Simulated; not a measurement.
A relaxation computed with an electronic-structure code, from input to last step.

```yaml
crystal:
  lattice:
    - [2.1264493083, -8.4547303176, 0.0]
    - [2.1264493083, 8.4547303176, 0.0]
    - [0.0, 0.0, 4.213881198]
  atoms:
    - { symbol: Si, position: [0.8946, 0.1054, 0.75] }
    - { symbol: Si, position: [0.1054, 0.8946, 0.25] }
    - { symbol: Br, position: [0.5522, 0.4478, 0.75] }
    - { symbol: Br, position: [0.4478, 0.5522, 0.25] }
    - { symbol: Br, position: [0.2496, 0.7504, 0.75] }
    - { symbol: Br, position: [0.7504, 0.2496, 0.25] }
basis:
  ecutwfc: 420
kpoints:
  mp_grid: { grid: [4, 4, 4] }
hamiltonian:
  xc: pbe
scf:
  occupations: { method: gaussian, width: 0.1 }
  lower_state_search: "off"
output:
  forces: true
  stress: true
  eigenvalues: true
relax:
  adjacent_minimum: "off"
  f_tol: 0.04
  max_steps: 70
  cell: { stress_tol: 0.4 }
```

```bash
dft run input.yaml --threads 1 --pin off --max-ram 2560MiB --backend cpu --events-out ev --progress --plain --runs-dir out
```

All numbers below come from DFT PBE, scalar-relativistic, plane waves, PAW.

Of 10 frames 10 are shown, positions in Å and forces in eV/Å; the SCF threshold varies from step to step. Steps run on the plane waves of an earlier cell, with a Pulay correction in the pressure. The basis is chosen afresh for the last frame, the zero of the energies, and at times for earlier ones too; energy and pressure step there, also at an unchanged geometry. The end is built of layers, and without a dispersion correction their distances are poorly fixed.

```xyz
6
Lattice="2.1264 -8.4547 0.0000 2.1264 8.4547 0.0000 0.0000 0.0000 4.2139" Properties=species:S:1:pos:R:3:forces:R:3 pbc="T T T" step=1 free_energy_over_end_meV_per_atom=528.55 pressure_GPa=2.46
Si    2.1264   -6.6725    3.1604    0.0000    0.8759    0.0000
Si    2.1264    6.6725    1.0535    0.0000   -0.8759    0.0000
Br    2.1264   -0.8827    3.1604    0.0000   -2.9583    0.0000
Br    2.1264    0.8827    1.0535    0.0000    2.9583    0.0000
Br    2.1264    4.2341    3.1604    0.0000    0.2646    0.0000
Br    2.1264   -4.2341    1.0535    0.0000   -0.2646    0.0000
6
Lattice="2.1204 -8.3860 0.0000 2.1204 8.3860 0.0000 0.0000 0.0000 4.3038" Properties=species:S:1:pos:R:3:forces:R:3 pbc="T T T" step=2 free_energy_over_end_meV_per_atom=345.14 pressure_GPa=0.33
Si    2.1204   -6.5477    3.2279    0.0000    1.1973    0.0000
Si    2.1204    6.5477    1.0760    0.0000   -1.1973    0.0000
Br    2.1204   -1.0725    3.2279    0.0000   -1.2511    0.0000
Br    2.1204    1.0725    1.0760    0.0000    1.2511    0.0000
Br    2.1204    4.2247    3.2279    0.0000    0.3034    0.0000
Br    2.1204   -4.2247    1.0760    0.0000   -0.3034    0.0000
6
Lattice="2.1222 -8.2578 0.0000 2.1222 8.2578 0.0000 0.0000 0.0000 4.3485" Properties=species:S:1:pos:R:3:forces:R:3 pbc="T T T" step=3 free_energy_over_end_meV_per_atom=206.24 pressure_GPa=0.47
Si    2.1222   -6.2614    3.2614    0.0000    1.5433    0.0000
Si    2.1222    6.2614    1.0871    0.0000   -1.5433    0.0000
Br    2.1222   -1.1620    3.2614    0.0000   -0.6603    0.0000
Br    2.1222    1.1620    1.0871    0.0000    0.6603    0.0000
Br    2.1222    4.2000    3.2614    0.0000    0.5084    0.0000
Br    2.1222   -4.2000    1.0871    0.0000   -0.5084    0.0000
6
Lattice="2.1337 -8.1498 0.0000 2.1337 8.1498 0.0000 0.0000 0.0000 4.3839" Properties=species:S:1:pos:R:3:forces:R:3 pbc="T T T" step=4 free_energy_over_end_meV_per_atom=92.55 pressure_GPa=0.95
Si    2.1337   -5.9957    3.2879    0.0000    1.0515    0.0000
Si    2.1337    5.9957    1.0960    0.0000   -1.0515    0.0000
Br    2.1337   -1.2096    3.2879    0.0000   -0.4658    0.0000
Br    2.1337    1.2096    1.0960    0.0000    0.4658    0.0000
Br    2.1337    4.1900    3.2879    0.0000    0.2305    0.0000
Br    2.1337   -4.1900    1.0960    0.0000   -0.2305    0.0000
6
Lattice="2.1527 -8.1179 0.0000 2.1527 8.1179 0.0000 0.0000 0.0000 4.4283" Properties=species:S:1:pos:R:3:forces:R:3 pbc="T T T" step=5 free_energy_over_end_meV_per_atom=39.06 pressure_GPa=1.54
Si    2.1527   -5.7848    3.3212    0.0000    0.1837    0.0000
Si    2.1527    5.7848    1.1071    0.0000   -0.1837    0.0000
Br    2.1527   -1.2679    3.3212    0.0000   -0.3650    0.0000
Br    2.1527    1.2679    1.1071    0.0000    0.3650    0.0000
Br    2.1527    4.1992    3.3212    0.0000   -0.1990    0.0000
Br    2.1527   -4.1992    1.1071    0.0000    0.1990    0.0000
6
Lattice="2.2460 -8.5407 0.0000 2.2460 8.5407 0.0000 0.0000 0.0000 4.6078" Properties=species:S:1:pos:R:3:forces:R:3 pbc="T T T" step=6 free_energy_over_end_meV_per_atom=16.03 pressure_GPa=-1.42
Si    2.2460   -5.9048    3.4559    0.0000    0.0444    0.0000
Si    2.2460    5.9048    1.1520    0.0000   -0.0444    0.0000
Br    2.2460   -1.4964    3.4559    0.0000   -0.2294    0.0000
Br    2.2460    1.4964    1.1520    0.0000    0.2294    0.0000
Br    2.2460    4.3263    3.4559    0.0000   -0.1065    0.0000
Br    2.2460   -4.3263    1.1520    0.0000    0.1065    0.0000
6
Lattice="2.2067 -8.8331 0.0000 2.2067 8.8331 0.0000 0.0000 0.0000 4.5042" Properties=species:S:1:pos:R:3:forces:R:3 pbc="T T T" step=7 free_energy_over_end_meV_per_atom=3.60 pressure_GPa=0.34
Si    2.2067   -6.0450    3.3782    0.0000   -0.0168    0.0000
Si    2.2067    6.0450    1.1261    0.0000    0.0168    0.0000
Br    2.2067   -1.7565    3.3782    0.0000    0.1498    0.0000
Br    2.2067    1.7565    1.1261    0.0000   -0.1498    0.0000
Br    2.2067    4.4247    3.3782    0.0000    0.0038    0.0000
Br    2.2067   -4.4247    1.1261    0.0000   -0.0038    0.0000
6
Lattice="2.1946 -9.1950 0.0000 2.1946 9.1950 0.0000 0.0000 0.0000 4.4849" Properties=species:S:1:pos:R:3:forces:R:3 pbc="T T T" step=8 free_energy_over_end_meV_per_atom=0.64 pressure_GPa=0.09
Si    2.1946   -6.2472    3.3636    0.0000   -0.0499    0.0000
Si    2.1946    6.2472    1.1212    0.0000    0.0499    0.0000
Br    2.1946   -1.8495    3.3636    0.0000   -0.0028    0.0000
Br    2.1946    1.8495    1.1212    0.0000    0.0028    0.0000
Br    2.1946    4.6102    3.3636    0.0000   -0.0012    0.0000
Br    2.1946   -4.6102    1.1212    0.0000    0.0012    0.0000
6
Lattice="2.1961 -9.2278 0.0000 2.1961 9.2278 0.0000 0.0000 0.0000 4.4795" Properties=species:S:1:pos:R:3:forces:R:3 pbc="T T T" step=9 free_energy_over_end_meV_per_atom=0.54 pressure_GPa=-0.01
Si    2.1961   -6.2751    3.3596    0.0000    0.0081    0.0000
Si    2.1961    6.2751    1.1199    0.0000   -0.0081    0.0000
Br    2.1961   -1.8606    3.3596    0.0000    0.0019    0.0000
Br    2.1961    1.8606    1.1199    0.0000   -0.0019    0.0000
Br    2.1961    4.6252    3.3596    0.0000   -0.0029    0.0000
Br    2.1961   -4.6252    1.1199    0.0000    0.0029    0.0000
6
Lattice="2.1961 -9.2278 0.0000 2.1961 9.2278 0.0000 0.0000 0.0000 4.4795" Properties=species:S:1:pos:R:3:forces:R:3 pbc="T T T" step=10 free_energy_over_end_meV_per_atom=0.00 pressure_GPa=0.01
Si    2.1961   -6.2751    3.3596    0.0000    0.0084    0.0000
Si    2.1961    6.2751    1.1199    0.0000   -0.0084    0.0000
Br    2.1961   -1.8606    3.3596    0.0000    0.0018    0.0000
Br    2.1961    1.8606    1.1199    0.0000   -0.0018    0.0000
Br    2.1961    4.6252    3.3596    0.0000   -0.0029    0.0000
Br    2.1961   -4.6252    1.1199    0.0000    0.0029    0.0000
```

The start puts this composition into another compound's structure type, which needn't suit it. At the end the space group is Cmcm (tolerance 0.05 Å).

It took 65 s on 1 thread of Arm Neoverse V1, on a shared host, peak memory 0.4 GiB.

The k mesh is coarse.